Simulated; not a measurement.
SrP3:
```
SrP3
1.0
    5.58846     3.64322     0.00000
   -5.58846     3.64322     0.00000
   -1.86576     0.00000     8.16012
Sr P
4 12
Direct
  0.95848   0.04152   0.25720
  0.04152   0.95848   0.74280
  0.29158   0.70842   0.22640
  0.70842   0.29158   0.77360
  0.16082   0.36073   0.97738
  0.83918   0.63927   0.02262
  0.36073   0.16082   0.02262
  0.63927   0.83918   0.97738
  0.39120   0.09274   0.48826
  0.60880   0.90726   0.51174
  0.09274   0.39120   0.51174
  0.90726   0.60880   0.48826
  0.67688   0.32312   0.16405
  0.32312   0.67688   0.83595
  0.57841   0.42159   0.36776
  0.42159   0.57841   0.63224
```

Relaxed with LDA. Special points in fractions of this cell's reciprocal vectors: Γ (0.000, 0.000, 0.000); C (0.362, 0.362, 0.000); C2 (-0.362, 0.638, 0.000); Y2 (-0.500, 0.500, 0.000); M2 (-0.500, 0.500, 0.500); D (-0.329, 0.671, 0.500); D2 (0.329, 0.329, 0.500); A (0.000, 0.000, 0.500); L2 (0.000, 0.500, 0.500); V2 (0.000, 0.500, 0.000).

Question: List the band energies nearest the Fermi level at these points for LDA in a plane-wave PAW code.

Answer: In eV from the Fermi level; about four levels below and three above (degenerate sets whole), none deeper than 8.9 eV; points with the same levels are listed once.

| k | below | above |
|---|---|---|
| Γ | -1.15 -0.94 -0.70 -0.03 | 0.01 0.92 0.93 |
| C | -1.75 -1.25 -1.12 -0.68 | 0.67 1.22 1.46 |
| Y2 | -1.32 -1.17 -1.13 -0.18 | 0.20 0.81 1.22 |
| M2 | -1.33 -1.07 -0.95 -0.14 | 0.17 0.48 0.82 |
| D | -1.43 -1.11 -0.95 -0.93 | 0.48 1.22 1.33 |
| A | -1.23 -1.11 -0.92 -0.27 | 0.71 0.72 0.85 |
| L2 | -1.46 -1.11 -1.04 -0.83 | 1.23 1.47 1.59 |
| V2 | -1.66 -1.35 -0.80 -0.67 | 1.55 1.56 1.70 |

Space group C2/m. The first step of the workflow began from a Materials Project structure, measured or hypothetical; the Crystallography Open Database copy checked does not list it. Its standing as an ambient phase is unchecked. The LDA relaxation kept the symmetry of its start; whether a distortion lowers the energy is not shown. The Fermi level of a semimetal is unsure by some 0.05 eV on such meshes. Scalar-relativistic: spin–orbit coupling is off unless named, which matters more the heavier the elements.

Potentials: the later of the program's two PAW sets.
